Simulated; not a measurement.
Task: Each is relaxed and computed with r²SCAN in a plane-wave PAW code. Which is the only metal?
A. BN, zinc blende
B. CrB, Cmcm (Cr on 4c, B on 4c)
C. B4C, Cm (Pearson symbol mS30)
D. BAs, wurtzite

Result: B, CrB, Cmcm (Cr on 4c, B on 4c). CrB: metal; BAs: gap 1.33 eV (indirect); BN: gap 5.00 eV (indirect); B4C: gap 3.22 eV (indirect). Not the usual ambient phase: BN, zinc blende (usually hexagonal); BAs, wurtzite. Standing as an ambient phase not checked: CrB, Cmcm (Cr on 4c, B on 4c); B4C, Cm (Pearson symbol mS30). Began spin-polarised and lost the moments: CrB, Cmcm (Cr on 4c, B on 4c). All cells were relaxed under the symmetry of their starts (and spin orders); stability against distortions was not tested throughout. Spin–orbit coupling is left out wherever it is not named.

Potentials: the later of the program's two PAW sets.
